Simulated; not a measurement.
CeO2 (fluorite, Fm-3m), a = 5.4374 Å, b = 5.4374 Å, c = 5.4374 Å, α = 90.00°, β = 90.00°, γ = 90.00°; the cell used has 3 atoms.

Relaxed with r²SCAN. Independent-particle spectrum: no excitons, no local fields, no scissors shift; 0.1 eV broadening; ε₁ of the summed bands alone.

### Question
Tabulate the dielectric function from r²SCAN (plane waves, PAW).

### Answer


| E (eV) | ε₁ xx | ε₂ xx |
|---|---|---|
| 0.0 | 6.68 | 0.00 |
| 0.4 | 6.73 | 0.00 |
| 0.8 | 6.91 | 0.00 |
| 1.2 | 7.24 | 0.00 |
| 1.6 | 7.84 | 0.00 |
| 2.0 | 9.09 | 0.00 |
| 2.4 | 13.50 | 1.31 |
| 2.8 | 7.91 | 12.69 |
| 3.2 | 2.21 | 6.63 |
| 3.6 | 3.42 | 4.97 |
| 4.0 | 3.25 | 4.11 |
| 4.4 | 2.37 | 5.36 |
| 4.8 | 2.84 | 3.77 |
| 5.2 | 2.56 | 4.41 |
| 5.6 | 1.68 | 3.26 |
| 6.0 | 0.25 | 3.45 |
| 6.4 | 1.43 | 0.68 |
| 6.8 | 3.08 | 0.91 |
| 7.2 | 4.27 | 1.46 |
| 7.6 | 5.04 | 2.61 |
| 8.0 | 3.31 | 2.36 |
| 8.4 | 4.66 | 2.80 |
| 8.8 | 4.13 | 3.87 |
| 9.2 | 4.28 | 3.57 |
| 9.6 | 5.60 | 6.03 |
| 10.0 | 3.02 | 6.57 |
| 10.4 | 0.20 | 7.39 |
| 10.8 | -1.88 | 5.54 |
| 11.2 | -1.18 | 3.62 |
| 11.6 | -0.55 | 4.10 |
| 12.0 | 0.80 | 4.40 |

### Question
From ε at 2.6 eV (xx: 15.81 + 7.91i), find n, k, the normal reflectivity and the absorption coefficient.

### Answer
n = 4.09, k = 0.966, R = 39 %, α = 2kE/ħc = 250000 cm⁻¹.

With all bands, ε∞ without local fields is 6.96. DFPT, with local fields, gives 6.94.

The r²SCAN relaxation began from an orthorhombic brookite-type cell and ended in cubic fluorite; phonons on a q-mesh show no instability. The workflow began spin-polarised and lost its moments. The volume moved by -22 % from the start of the relaxation. The 4f shell is in the valence. No Hubbard U is applied. Scalar-relativistic: spin–orbit coupling is off unless named, which matters more the heavier the elements.

Potentials: the later of the program's two PAW sets.
